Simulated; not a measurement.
Data:

CdTe (rock salt)

```cif
data_Cd4Te4
_chemical_formula_sum 'Cd4 Te4'
_space_group_name_H-M_alt 'Fm-3m'
_space_group_IT_number 225
_space_group_name_Hall '-F 4 2 3'
_cell_length_a 6.12522
_cell_length_b 6.12522
_cell_length_c 6.12522
_cell_angle_alpha 90.000
_cell_angle_beta 90.000
_cell_angle_gamma 90.000
loop_
_atom_site_label
_atom_site_type_symbol
_atom_site_symmetry_multiplicity
_atom_site_Wyckoff_symbol
_atom_site_fract_x
_atom_site_fract_y
_atom_site_fract_z
_atom_site_occupancy
Cd1 Cd 4 a 0.00000 0.00000 0.00000 1
Te1 Te 4 b 0.50000 0.50000 0.50000 1
```
(The calculation used a cell of 2 atoms; values per cell refer to that cell.)

The cubic crystal is stretched along [111] and shrunk across it; the ratio is the stretch along the axis over the stretch across it, 1 for the crystal above. The volume and the fractional atomic positions are held.

Level of theory: PBE (plane waves to 420 eV, PAW, scalar-relativistic). E is the zero-smearing estimate. Meshes differ from point to point; differences under 0.01 eV/atom mean nothing. k meshes: 12×12×12, 13×13×13, 14×14×14. CdTe was relaxed with its symmetry unable to fall. Spin-orbit coupling is left out, though Te is heavy. This is one of several known forms of CdTe; the measured ambient cells at hand have space group No. 216. ΔE is measured from the cubic cell at ratio 1.

The scan covers ratio from 0.440 to 1.240 in 17 points.

Problem. Which structure does the crystal take at the ratio 1/2?

Solution. CsCl type, Pm-3m (No. 221).

Problem. Is the higher-symmetry structure at ratio 1/2 a minimum or a maximum along the path?

Solution. A maximum. Symmetry makes the energy stationary there.

Problem. How far does the structure at ratio 1/2 lie above (+) or below (−) the one at ratio 1?

Solution. 0.37 eV/atom.

(A scan under strain: stresses follow from slopes of the energy per volume, elastic moduli from its curvatures.)
